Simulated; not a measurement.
ZrO₂:
```xyz
12
Lattice="5.2679 0.0000 0.0000 0.0000 5.0575 0.0000 0.0000 0.0000 5.0833" Properties=species:S:1:pos:R:3 pbc="T T T"
Zr     5.1054     3.7115     3.8120
Zr     0.1625     1.3460     1.2703
Zr     2.4714     1.3460     3.8120
Zr     2.7965     3.7115     1.2703
O      3.3477     4.7224     4.5478
O      1.9202     0.3351     2.0061
O      0.7138     0.3351     4.5478
O      4.5541     4.7224     2.0061
O      4.0629     2.3519     5.0805
O      1.2050     2.7056     2.5388
O      1.4290     2.7056     5.0805
O      3.8389     2.3519     2.5388
```

Relaxed with the unnamed program at the HSE06 level (PAW). Indices refer to the conventional cell of Pca2_1, a = 5.268 Å, b = 5.058 Å, c = 5.083 Å, α = 90.00°, β = 90.00°, γ = 90.00°.

Problem. Simulate the powder diffraction pattern (Cu Kα, λ = 1.54184 Å; lines above 1 %) up to 2θ = 90°.

Solution. Simulated powder pattern, Cu Kα, λ = 1.54184 Å (kinematic, ideal powder, no thermal factors, no anomalous dispersion; the 30 strongest lines at most, above 1 %, up to 2θ = 90°):

| 2θ (°) | d (Å) | I/Imax (%) | hkl |
|---|---|---|---|
| 24.40 | 3.648 | 4.2 | (110) |
| 30.15 | 2.964 | 100 | (111) |
| 34.04 | 2.634 | 11 | (200) |
| 35.31 | 2.542 | 12 | (002) |
| 35.50 | 2.529 | 8.7 | (020) |
| 38.49 | 2.339 | 2.4 | (201) |
| 42.59 | 2.123 | 1.9 | (211) |
| 43.39 | 2.085 | 2.0 | (112) |
| 43.51 | 2.080 | 2.6 | (121) |
| 49.86 | 1.829 | 16 | (202) |
| 50.00 | 1.824 | 15 | (220) |
| 50.94 | 1.793 | 17 | (022) |
| 53.36 | 1.717 | 4.2 | (221) |
| 55.39 | 1.659 | 3.7 | (310) |
| 58.53 | 1.577 | 12 | (311) |
| 60.22 | 1.537 | 16 | (113) |
| 60.47 | 1.531 | 15 | (131) |
| 62.69 | 1.482 | 8.2 | (222) |
| 67.42 | 1.389 | 2.8 | (312) |
| 74.41 | 1.275 | 2.1 | (401) |
| 74.69 | 1.271 | 2.1 | (004) |
| 75.14 | 1.264 | 1.9 | (040) |
| 81.14 | 1.185 | 4.1 | (313) |
| 81.36 | 1.183 | 3.6 | (331) |
| 82.82 | 1.165 | 4.7 | (133) |
| 84.68 | 1.145 | 2.0 | (204) |
| 85.25 | 1.138 | 2.6 | (421) |
| 85.52 | 1.136 | 2.6 | (024) |
| 85.84 | 1.132 | 2.1 | (042) |
| 89.30 | 1.097 | 2.0 | (332) |

Symmetry was held in the HSE06 relaxation. The run is not spin-polarised.

Potentials: the later of the program's two PAW sets.
